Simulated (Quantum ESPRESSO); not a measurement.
Field gradients of BaHI from a PBE PAW density (pw.x of a modified build of Quantum ESPRESSO, JTH datasets) with the all-electron reconstruction of Petrilli and co-workers. The input of pw.x:

```
&CONTROL
  calculation = 'scf'
  prefix = 'x'
  pseudo_dir = './pseudo'
  outdir = './out'
  tprnfor = .true.
/
&SYSTEM
  ibrav = 0
  nat = 6
  ntyp = 3
  ecutwfc = 60
  ecutrho = 240
  occupations = 'fixed'
  nbnd = 22
/
&ELECTRONS
  conv_thr = 1e-11
/
ATOMIC_SPECIES
Ba 137.327 Ba.GGA_PBE-JTH.UPF
H 1.008 H.GGA_PBE-JTH.UPF
I 126.904 I.GGA_PBE-JTH.UPF
CELL_PARAMETERS angstrom
    4.823568100000     0.000000000000     0.000000000000
    0.000000000000     4.823568100000     0.000000000000
    0.000000000000     0.000000000000     7.644225400000
ATOMIC_POSITIONS crystal
Ba     0.500000000000     0.000000000000     0.829225044100
Ba     0.000000000000     0.500000000000     0.170774955900
H      0.500000000000     0.500000000000     0.000000000000
H      0.000000000000     0.000000000000     0.000000000000
I      0.000000000000     0.500000000000     0.660737635600
I      0.500000000000     0.000000000000     0.339262364400
K_POINTS automatic
5 5 3 0 0 0
```
The cell was made here from a computed Materials Project entry: strained by -2 % along the unique axis and by +1 % across it, atoms relaxed (PBE without dispersion, pw.x of Quantum ESPRESSO, symmetry kept). The parent is BaHI in P4/nmm; whether this form has been observed was not checked. Stability against distortions was not tested.

Vzz is the sum of three terms, each taken along its main axis: the smooth valence density, the ions (nucleus and frozen core) with the augmentation charges of all other spheres, and the all-electron minus smooth density in the atom's own sphere. The split hangs on the datasets.  Cores are frozen. Ba, I had no test against all-electron runs. Spin–orbit coupling is left out, a limit on Ba, I.

| site | smooth valence density | ions and other spheres | own sphere | Vzz (a.u.) |
|---|---|---|---|---|
| Ba (atoms 1, 2) | 0.023 | -0.021 | ? | ? |
| I (atoms 5, 6) | -0.023 | 0.025 | ? | ? |

Q: Complete the blanks.

A: 
- Ba (atoms 1, 2), own sphere: 0.418
- Ba (atoms 1, 2), Vzz (a.u.): 0.420
- I (atoms 5, 6), own sphere: 0.167
- I (atoms 5, 6), Vzz (a.u.): 0.169
